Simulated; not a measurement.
B4C in space group Cm (No. 8; Pearson symbol mS30) at seven volumes, r²SCAN in a plane-wave PAW code, shape and atoms relaxed at each. One row is withheld.

| V (Å³/atom) | P (GPa) | gap on the k-mesh (eV) |
|---|---|---|
| 6.566 | 27.17 | 3.14 |
| 6.783 | ? | ? |
| 6.999 | 7.88 | 3.20 |
| 7.216 | 0.00 | 3.22 |
| 7.432 | -6.88 | 3.23 |
| 7.649 | -12.91 | 3.23 |
| 7.865 | -18.17 | 3.24 |

Task: Fit the shown pressures and predict the withheld one.

Result: P = (3/2)B₀(x^(7/2) − x^(5/2))[1 + (3/4)(B′ − 4)(x − 1)] with x = (V₀/V)^(2/3). Least squares on the six rows gives V₀ = 7.216 Å³/atom, B₀ = 245 GPa, B′ = 3.45. At V = 6.783, x = 1.0421 and P = 16.86 GPa. The run itself gave 16.88 GPa.

Task: Do the same for the gap.

Result: A parabola in y = ln(V/V₀) gives E_g = 3.22 + (0.5)y + (-3)y² eV; at y = -0.0619 the fit, with its coefficients unrounded, gives 3.17 eV. The run gave 3.17 eV.

The workflow started from a Materials Project entry (that database holds measured and hypothetical structures alike); the Crystallography Open Database copy checked does not list it. Its standing as an ambient phase is unchecked. Symmetry was held in the r²SCAN relaxation; of distortions, only those at the zone centre were tested.

Potentials: the later of the program's two PAW sets.
